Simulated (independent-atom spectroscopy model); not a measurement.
# La₂O₃: calculated X-ray and electron spectroscopy data

Density 6.51 g/cm³ (nominal value); formula mass 326 g/mol; mass fractions La 85.3 %, O 14.7 %.

**Photoelectron survey.** Peak areas are calculated for a homogeneous solid (computed cross sections, dipole angular factors, TPP-2M paths, tabulated binding energies of the elements, no chemical shifts). The TPP-2M gap parameter is 5.5 eV. Listed are full shells bound by more than 14 eV, with kinetic energy above 150 eV and area above 1 % of the strongest (a doublet is listed only if both partners pass the cuts on binding and kinetic energy, and then whole if its stronger partner passes 1 %); Auger lines and the 2s levels of N, O and F are left out, and shallow levels are bands in real solids.

Conditions: photon energy 1486.7 eV, 54.7° between source and analyser.

| binding energy (eV) | assignment | relative intensity |
| --- | --- | --- |
| 16.8 | La 5p3/2 | 3.1 |
| 19.3 | La 5p1/2 | 1.5 |
| 34.3 | La 5s | 1.6 |
| 102.5 | La 4d5/2 | 24.4 |
| 105.3 | La 4d3/2 | 16.9 |
| 196.0 | La 4p3/2 | 17.5 |
| 205.8 | La 4p1/2 | 8.4 |
| 274.7 | La 4s | 6.9 |
| 532.0 | O 1s | 21.1 |
| 836.0 | La 3d5/2 | 100.0 |
| 853.0 | La 3d3/2 | 67.9 |
| 1128.0 | La 3p3/2 | 30.1 |
| 1209.0 | La 3p1/2 | 11.7 |

**X-ray optical constants.** Computed refractive index n = 1 − δ + iβ (Henke tables, independent atoms, no near-edge structure). The attenuation length counts photoabsorption alone, and no critical angle is given where β exceeds 0.3 δ.

| hν (eV) | δ | β | attenuation length (μm) | critical angle (°) |
| --- | --- | --- | --- | --- |
| 91.84 | 2.000e-02 | 1.262e-02 | 0.0851 | – |
| 113 | -4.368e-02 | 3.325e-02 | 0.0263 | – |
| 183.3 | 1.990e-02 | 2.273e-03 | 0.237 | 11.4 |
| 263 | 7.566e-03 | 1.657e-03 | 0.226 | 7.05 |
| 524.9 | 1.839e-03 | 5.736e-04 | 0.328 | – |
| 2293.2 | 2.006e-04 | 4.656e-05 | 0.924 | 1.15 |
| 4510.8 | 5.085e-05 | 4.443e-06 | 4.92 | 0.578 |
| 4690 | 4.664e-05 | 3.845e-06 | 5.47 | 0.553 |
| 5414.7 | 3.132e-05 | 2.221e-06 | 8.21 | 0.453 |
| 6403.8 | 2.528e-05 | 5.658e-06 | 2.72 | 0.407 |
| 20000 | 2.849e-06 | 8.598e-08 | 57.4 | 0.137 |

The total electron density is 1.66 per Å³.

**Photon attenuation.** Mixture-rule values, computed from tabulated elemental coefficients (Elam et al. 2002): photoabsorption, coherent and incoherent scattering.

| hν (keV) | μ/ρ (cm²/g) | half-value layer (mm) | photo (%) | coherent (%) | incoherent (%) |
| --- | --- | --- | --- | --- | --- |
| 5 | 226.9 | 0.00469 | 98.0 | 2.0 | 0.0 |
| 15 | 57.67 | 0.0185 | 96.9 | 2.9 | 0.1 |
| 16.8 | 42.55 | 0.0250 | 96.3 | 3.5 | 0.2 |
| 40 | 22.02 | 0.0483 | 97.4 | 2.1 | 0.5 |
| 140.5 | 0.8457 | 1.26 | 80.7 | 6.6 | 12.7 |
| 150 | 0.7227 | 1.47 | 78.5 | 6.9 | 14.7 |
| 200 | 0.3797 | 2.80 | 66.2 | 7.7 | 26.1 |
| 237 | 0.2720 | 3.91 | 57.4 | 7.9 | 34.7 |
| 243 | 0.2598 | 4.10 | 56.0 | 7.9 | 36.1 |
| 300 | 0.1830 | 5.82 | 44.5 | 7.5 | 48.0 |

**X-ray fluorescence.** Calculated with the Sherman equation for a thick sample under monochromatic light: primary fluorescence only, ideal detector. Only a fixed set of main lines is modelled (Kα, Kβ; from Sc Lℓ, Lη, Lα, Lβ1-4,6,15, Lγ1-3; from Gd Mα and Mβ, which are rough), and Siegbahn partners within 80 eV are merged at their weighted mean. Lines under 1 keV or 0.3 % are left out.

Conditions: 40 keV photons, incidence 45°, take-off 45° from the surface.

```tsv
energy (keV)	assignment	relative intensity	depth (μm)
4.649	La Lα1,2	1.2	3.7
5.042	La Lβ1	0.76	4.4
33.034	La Kα2	54.0	37
33.442	La Kα1	100.0	38
37.720	La Kβ3	10.8	40
37.801	La Kβ1	20.9	40
38.728	La Kβ2	6.9	41
```

The depth is the 1/e sampling depth of each line in this geometry.
